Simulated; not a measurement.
# Formation energy of PaF2 (fluorite structure)

Level of theory: DFT, PBEsol, scalar-relativistic, collinear spin; plane waves to 420 eV with PAW datasets, Γ-centred 10×10×10 mesh, 0.05 eV Gaussian smearing; PAW files: the program's generated set soft_2.

This is a trial structure made by placing the elements on a prototype's sites, so it needn't be the stable form.

The structure is cubic, space group Fm-3m (No. 225). Conventional cell: a = 5.685 Å, b = 5.685 Å, c = 5.685 Å, α = 90.00°, β = 90.00°, γ = 90.00°. Around Pa (site symmetry m-3m) lie 8 F at 2.46 Å. F (site symmetry -43m) is surrounded by 4 Pa at 2.46 Å. (Neighbours are counted to 15 % beyond the shortest distance.)

The elements were computed in their standard states (gases as isolated molecules) with the same datasets, cutoff and functional (metals past bismuth relaxed, though not below 94.5 % of their measured volumes, the rest of the way estimated from pressure and bulk modulus). The compound's run is ferromagnetic, with site spin moments Pa 0.93 μB. Total energies depend on the potentials used, so only differences within one code and one set of settings carry meaning.

Energy of the relaxed cell (3 atoms, smearing extrapolated to zero): -15069.520 eV. Elements, in eV/atom: Pa -13466.883, F -797.643.

Question: What is the formation energy?

Answer: [-15069.520 − (1 × -13466.883 + 2 × -797.643)] / 3 = -2.45 eV/atom, or -236 kJ per mole of atoms.

The value is for 0 K, without zero-point energy and without any correction for the binding of gas molecules. Uncorrected semilocal values for oxides, chalcogenides and halides often miss by tenths of an eV an atom. A negative value shows stability against the elements alone, not against other compounds or structures.

Without a U or exact exchange the f states pile up at the Fermi level, so the metal found here may be the functional's error. For elements this heavy, spin–orbit coupling would shift levels and gaps; it isn't included here. Site moments are of spin, integrated over atomic spheres. No antiparallel order was tried.

Time and hardware: 5 of the runs behind this (inputs of 3 atoms) took 1.1 to 2 s of wall time each (median 1.3 s), on 4 threads of AMD EPYC 9R45 (Zen 5). Launch command: `dft run input.yaml --threads 4 --pin off --max-ram 4096MiB --backend cpu --events-out ev --progress --plain --runs-dir out`. The hosts were shared, and the program was a development build.
